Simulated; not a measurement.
# Calculated with an electronic-structure code: ZrSiRu, single run

The command:

```bash
dft run input.yaml --threads 1 --pin off --max-ram 2560MiB --backend cpu --events-out ev --progress --plain --runs-dir out
```

input.yaml:

```yaml
crystal:
  lattice:
    - [3.369147, 5.835533, 0.0]
    - [-3.369147, 5.835533, 0.0]
    - [0.0, 0.0, 3.701636]
  atoms:
    - { symbol: Ru, position: [0.248, 0.752, 0.0] }
    - { symbol: Ru, position: [0.752, 0.0, 0.0] }
    - { symbol: Ru, position: [0.0, 0.248, 0.0] }
    - { symbol: Zr, position: [0.58, 0.42, 0.5] }
    - { symbol: Zr, position: [0.42, 0.0, 0.5] }
    - { symbol: Zr, position: [0.0, 0.58, 0.5] }
    - { symbol: Si, position: [0.0, 0.0, 0.5] }
    - { symbol: Si, position: [0.3333, 0.3334, 0.0] }
    - { symbol: Si, position: [0.6667, 0.6666, 0.0] }
  symmetry: { tolerance: 0.0003 }
kpoints:
  mp_grid: { grid: [3, 3, 5], shift: [0, 0, 0] }
magnetization:
  spin_polarized: false
scf:
  occupations: { method: tetrahedron }
  mixing: { preconditioner: none }
hamiltonian:
  pseudopotentials: { kind: paw }
  xc: r2scan
  hubbard: { sites: [{ species: Ru, l: d, u_eff: 2.0 }], double_counting: fll }
basis:
  ecutwfc: 500
output:
  forces: true
  stress: true
  eigenvalues: true
```

Origin of the cell: a database entry, scaled a little.

Output (shortened):

```
Warning: output.forces, output.stress, relax.cell or npt_langevin: where a Kohn–Sham band that disperses or a degenerate level is filled in part under the method tetrahedron, the forces or th […]
Warning: the atoms were moved onto the symmetric positions of the space group found under crystal.symmetry.tolerance 3.0e-4 (fractional; no operation is sought that the atoms, as they stand i […]
Ru: projections on atomic orbitals take those of the free atom [Ar 3d10] 4s2 4p6 4d7 5s1, of charge +0.00 (hamiltonian.pseudopotentials.projection_atoms); the dataset's partial waves leave at […]
Zr: projections on atomic orbitals take those of the free atom [Ar 3d10] 4s2 4p6 4d2 5s2, of charge +0.00 (hamiltonian.pseudopotentials.projection_atoms); the dataset's partial waves leave at […]
Si: projections on atomic orbitals take those of the free atom [Ne] 3s2 3p2, of charge +0.00 (hamiltonian.pseudopotentials.projection_atoms); the dataset's partial waves leave at most 6.1e-8 […]
band count auto-derived: 59 (N_el = 96.0; filled up to band 48; 58 by the electrons, moments and atoms)
Pseudopotentials: kind: paw
Pseudopotential: Ru, paw, valence charge 16, recommended cutoff 500 eV (meta_gga), Ru.paw
Pseudopotential: Zr, paw, valence charge 12, recommended cutoff 500 eV (meta_gga), Zr.paw
Pseudopotential: Si, paw, valence charge 4, recommended cutoff 500 eV (meta_gga), Si.paw
Functional definition: r2SCAN
[… 17 lines left out …]
Initial density: superposition of atomic densities (chi_scale 0.1, normalization cell, long waves of neutral atoms under a Hubbard term (reshape's long-wave potential 0.02 eV rms, cloud 3.21 Å wide))
Functional: x = r2scan, c = r2scan; τ floored in thin density (d = 2e-4 eV/Å³)
SCF iter   1: F=—  HF=-32192.806362 eV  Δρ=2.12e-1  dr2=1.52e2  dr2_τ=5.32e0  defer=2
SCF iter   2: F=—  HF=-32302.723428 eV  Δρ=4.02e-1  dr2=6.31e2  dr2_τ=3.80e1  defer=30  recentre
SCF iter   3: F=—  HF=-32180.136314 eV  Δρ=7.34e-2  dr2=1.86e1  dr2_τ=1.12e0  defer=38
SCF iter   4: F=—  HF=-32178.360149 eV  Δρ=4.62e-2  dr2=7.29e0  dr2_τ=1.34e-1  defer=34
SCF iter   5: F=—  HF=-32177.751693 eV  Δρ=2.78e-2  dr2=2.14e0  dr2_τ=1.44e-1  defer=29
SCF iter   6: F=—  HF=-32178.112013 eV  Δρ=3.42e-2  dr2=4.18e0  dr2_τ=1.04e-1  defer=28
SCF iter   7: F=—  HF=-32177.638807 eV  Δρ=5.86e-3  dr2=9.40e-2  dr2_τ=1.22e-3  defer=27
SCF iter   8: F=—  HF=-32177.635256 eV  Δρ=3.41e-3  dr2=3.85e-2  dr2_τ=1.08e-3  defer=27
SCF iter   9: F=—  HF=-32177.631232 eV  Δρ=1.38e-3  dr2=7.82e-3  dr2_τ=2.85e-4  defer=27
SCF iter  10: F=—  HF=-32177.630463 eV  Δρ=3.43e-4  dr2=4.25e-4  dr2_τ=1.03e-6  defer=26
SCF iter  11: F=—  HF=-32177.630488 eV  Δρ=7.95e-5  dr2=2.34e-5  dr2_τ=3.69e-7  defer=26
SCF iter  12: F=—  HF=-32177.630564 eV  Δρ=1.26e-5  dr2=2.49e-7  dr2_τ=2.00e-8  defer=26
SCF iter  13: F=—  HF=-32177.630558 eV  Δρ=1.05e-5  dr2=5.82e-7  dr2_τ=1.31e-8
SCF iter  14: F=-32177.630561 eV  HF=-32177.630561 eV  Δρ=2.01e-6  dr2=1.57e-8  dr2_τ=5.06e-10
SCF 1 converged in 14 iterations: F = -32177.630561 eV  dr2 = 1.57e-8
SCF converged after 14 iterations
Stability not checked: this state was not tested for a lower state beside it, because cold or Methfessel-Paxton smearing, or corrected tetrahedra, fill the levels in a way that the test cannot read (fill_not_monotonic; […]
Free energy (F): -32177.630561 eV
Harris-Foulkes:  -32177.630561 eV  (|F-HF|=1.27e-8)
Internal energy: -32177.622419 eV  (E = F + TS)
E sigma→0 (E₀):  -32177.630561 eV
Entropy (-TS):   -0.008142 eV (-0.905 meV/atom)
Fermi energy:    16.252914 eV
--- Per-component energies (eV) ---
  E_band       = -654.691538
  E_kinetic    = 2673.670850
  E_local      = -7249.274646  (includes V_loc(G=0)·N_el)
  E_nonlocal   = 1339.711723
  E_hartree    = 2511.535725
  E_xc         = -1181.225485
  E_vxc        = -1593.942134  (∫ρ·V_xc dr)
  E_hubbard    = 5.480841  (on-site DFT+U / exact-exchange correction)
  E_vhub       = -11.525122  (the Hubbard potential's part of the band-sum identity)
  E_paw        = -20908.931372  (= ΣΔE_a)
  E_vpaw       = -936.864641  (= ΣTr[D̂ρ^β])
  E_aug_tail   = 0.000317  (compensation charges beyond the density's cutoff)
  E_vtau       = 100.458272  (kinetic-family band-sum trace: ∫τ·v_τ [+ j·A + Jᵃ·Aᵃ] dr)
  E_ewald      = -9366.933982
  E_core_change = -1.656391  (= ΣΔE_core)
  E_smearing   = -0.008142  (= −TS)
  Σ components = -32177.630561   (vs F -32177.630561, Δ=0.00e0)
--- Forces (eV/Å), atoms counted from 1 ---
  atom   1  Ru    -0.500264    -0.000000     0.000000
  atom   2  Ru     0.250132     0.433241    -0.000000
  atom   3  Ru     0.250132    -0.433241    -0.000000
  atom   4  Zr     0.313658     0.000000    -0.000000
  atom   5  Zr    -0.156829    -0.271636     0.000000
  atom   6  Zr    -0.156829     0.271636    -0.000000
  atom   7  Si     0.000000     0.000000     0.000000
  atom   8  Si     0.000000     0.000000    -0.000000
  atom   9  Si     0.000000     0.000000     0.000000
  max |Σ_I F_I| component: 1.39e-16 eV/Å
--- Stress (GPa, compression-positive) ---
       -4.860554       0.000000       0.000000
        0.000000      -4.860554       0.000000
        0.000000       0.000000      -1.837835
  P = ⅓ Tr σ = -3.8530 GPa (-38.530 kbar)
Occupation matrices written to <dir>
```

Caveats: forces and stress under tetrahedra may miss the slope of the energy; no moments, though an odd count or open d shells may carry them; the k mesh is coarse if the cell is a metal.

The run took 31 s on 1 thread of Intel(R) Xeon(R) Platinum 8259CL CPU @ 2.50GHz (Skylake/Cascade Lake), with other jobs on the host, peak memory 0.79 GiB, from the program's own first density.
